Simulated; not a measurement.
**Question.** Free-standing sheets of PtSe2, 1T layer and SnSe, square layer are relaxed with DFT-LDA with PAW potentials. Aligned at the vacuum level, what band offsets and what type of junction result?

**Answer.** PtSe2: VBM -5.90, CBM -4.54 eV; SnSe: VBM -4.26, CBM -3.69 eV. Valence offset 1.64 eV (SnSe higher), conduction offset 0.86 eV (PtSe2 lower): type III (broken gap).

Natural alignment of Kohn–Sham levels: no interface dipole, strain or quasiparticle shift.

All cells were relaxed under the symmetry of their starts (and spin orders); stability against distortions was not tested throughout. Rows with no word on spin ran without spin polarisation. Spin–orbit coupling is left out wherever it is not named.

Potentials: the later of the program's two PAW sets.
